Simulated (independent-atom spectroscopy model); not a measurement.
# Electron backscattering and penetration of Li₃Ti₆O₁₃

Material: Li₃Ti₆O₁₃, density 3.467 g/cm³ (from a DFT-relaxed cell). Monte Carlo simulation with 6000 electron tracks, free-atom Dirac elastic cross sections and the Joy-Luo stopping power; no straggling, secondaries or channelling.

Input settings:

```yaml
task: "sem"
elements: ["Li", "Ti", "O"]
counts: [3, 6, 13]
density: 3.467   # g/cm^3
beam_energy: [10, 20, 50]   # keV
tilt: 0   # deg
```

Beam tilt 0° from the normal.

| beam (keV) | backscatter coefficient | mean exit energy / beam energy | depth holding 99 % of tracks (nm) | median deposition depth (nm) | radius holding 90 % of exits (nm) |
| --- | --- | --- | --- | --- | --- |
| 10 | 0.17 | 0.62 | 770 | 290 | 460 |
| 20 | 0.17 | 0.62 | 2500 | 930 | 1500 |
| 50 | 0.15 | 0.60 | 12000 | 4600 | 7700 |

Run: 1.7 s of CPU time on 1 thread of Intel(R) Xeon(R) Processor @ 2.60GHz (shared host), peak memory 0.87 GiB.
